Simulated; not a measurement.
Starting cell, KNbO₃ (cubic perovskite):

```xyz
5
Lattice="3.9962 0.0000 0.0000 0.0000 3.9962 0.0000 0.0000 0.0000 3.9962" Properties=species:S:1:pos:R:3 pbc="T T T"
K      0.0000     0.0000     0.0000
Nb     1.9981     1.9981     1.9981
O      0.0000     1.9981     1.9981
O      1.9981     1.9981     0.0000
O      1.9981     0.0000     1.9981
```

In this cell atom 5 (O, nearest neighbour Nb at 1.998 Å; its periodic images, 4.0 Å or more away, move with it) is moved by s along Cartesian [111], unit vector (0.577, 0.577, 0.577); all other atoms and the cell stay fixed.

Computed with r2SCAN (plane waves to 500 eV, PAW, scalar-relativistic). k mesh 7×7×7 (Γ-centred), Fermi-Dirac smearing 0.05 eV. E stands for the smeared free energy. KNbO3 is run without spin polarisation. KNbO3 was relaxed with its symmetry unable to fall. This is a high-temperature form of KNbO3. The zero of ΔE is the undisplaced structure.

| s (Å) | ΔE (meV/cell) |
|---|---|
| -0.200 | 115.0 |
| -0.160 | 72.2 |
| -0.120 | 40.0 |
| -0.080 | withheld |
| -0.040 | 4.4 |
| 0.000 | 0.0 |
| 0.040 | 4.4 |
| 0.080 | withheld |
| 0.120 | 40.0 |
| 0.160 | 72.2 |
| 0.200 | 115.0 |

**Question.** Fit an even polynomial form (powers 2, 4) to the given rows and predict ΔE at s = -0.080.

**Answer.** Least squares on the 9 given rows: ΔE = (2723)·s² + (3788)·s⁴, in meV/cell with s in Å; root-mean-square residual 0.02 meV/cell. At -0.080 the fit gives 17.6 meV/cell; the calculation gives 17.6 meV/cell, the same to the digits shown. The quadratic term alone would give 17.4 meV/cell.

(A displaced cell: forces are minus the slopes of the energy, force constants its curvatures, and phonons follow from these.)
